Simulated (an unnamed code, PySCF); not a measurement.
## Data sheet of HSZn+ (SMILES [SH][Zn+])

**Molecular properties.** Highest occupied level: -14.62 eV (CAM-B3LYP/def2-TZVPD, PySCF) [1]. Highest occupied level: -14.65 eV (CAM-B3LYP/def2-TZVPD, PySCF) [2]. Highest occupied level: -12.20 eV (PBE/def2-TZVPD, PySCF) [1]. Highest occupied level: -12.33 eV (r2SCAN/def2-TZVPD, PySCF) [1]. Highest occupied level: -12.37 eV (r2SCAN/def2-TZVPD, PySCF) [2]. Mean static polarisability: 40.2 bohr³ (CAM-B3LYP/def2-TZVPD, PySCF) [2]. Mean static polarisability: 40.8 bohr³ (CAM-B3LYP/def2-TZVPD, PySCF) [1]. Mean static polarisability: 41.2 bohr³ (PBE/def2-TZVPD, PySCF) [1]. Mean static polarisability: 41.2 bohr³ (r2SCAN/def2-TZVPD, PySCF) [1]. Mean static polarisability: 40.7 bohr³ (r2SCAN/def2-TZVPD, PySCF) [2]. Orbital gap: 5.29 eV (CAM-B3LYP/def2-TZVPD, PySCF) [2]. Orbital gap: 5.23 eV (CAM-B3LYP/def2-TZVPD, PySCF) [1]. Orbital gap: 1.05 eV (PBE/def2-TZVPD, PySCF) [1]. Orbital gap: 1.50 eV (r2SCAN/def2-TZVPD, PySCF) [2]. Orbital gap: 1.43 eV (r2SCAN/def2-TZVPD, PySCF) [1]. Vertical electron affinity (to the doublet; negative means unbound): 8.06 eV (RI-MP2/CBS(def2-TZVPPD,def2-QZVPPD)+[CCSD(T)-MP2]/def2-TZVPPD, the unnamed code) [3]. Vertical ionisation energy (to the doublet): 15.65 eV (RI-MP2/CBS(def2-TZVPPD,def2-QZVPPD)+[CCSD(T)-MP2]/def2-TZVPPD, the unnamed code) [3].

[1] gas phase, geometry B3LYP-D3(BJ)/def2-TZVP. [2] gas phase, geometry PBE0-D3(BJ)/def2-TZVP. [3] geometry B3LYP-D3(BJ)/def2-TZVP (unnamed code). Frozen core, no spin-orbit coupling.

Read each number with its level of theory.
